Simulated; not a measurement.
## Nb2NO2 as a free-standing sheet: computed properties

Nb₂NO₂:
```
CELL_PARAMETERS angstrom
      3.11935     0.00000     0.00000
     -1.55967     2.70143     0.00000
      0.00000     0.00000    35.00000
ATOMIC_POSITIONS crystal
  O  0.33333 0.66667 0.43554
  Nb 0.66667 0.33333 0.46576
  N  0.00000 0.00000 0.50000
  Nb 0.33333 0.66667 0.53424
  O  0.66667 0.33333 0.56446
```
Free-standing layer in the xy plane with vacuum along z and no interaction between images.

Method: r²SCAN+D4 (plane waves, PAW). Lattice and atoms are relaxed at this level; other levels are named.

Structure:

- In-plane lattice = a = 3.119 Å
- Distance between the outermost nuclei = 4.51 Å

Electronic structure:

- Electronic character: metallic
- Work function: 5.64 eV
- Gap with spin–orbit coupling: none

Phonons:

- Highest zone-centre frequency = 74.3 meV
- Dynamical stability at Γ = no clearly imaginary mode

Charges:

- Bader charges = O -1.23, Nb +2.16, N -1.86 e

Space group P-3m1 (M2XT2 MXene (fcc sites)-type). The layer was typed in or built on a layer type; whether it exists free-standing was not checked. Symmetry was held in the r²SCAN+D4 relaxation. The workflow began spin-polarised and lost its moments. As this level gives no gap, phonon frequencies hold no LO–TO term and depend on the k-mesh and smearing (Fermi–Dirac, 0.1 eV here). Spin–orbit coupling is left out wherever it is not named.

Potentials: the later of the program's two PAW sets.
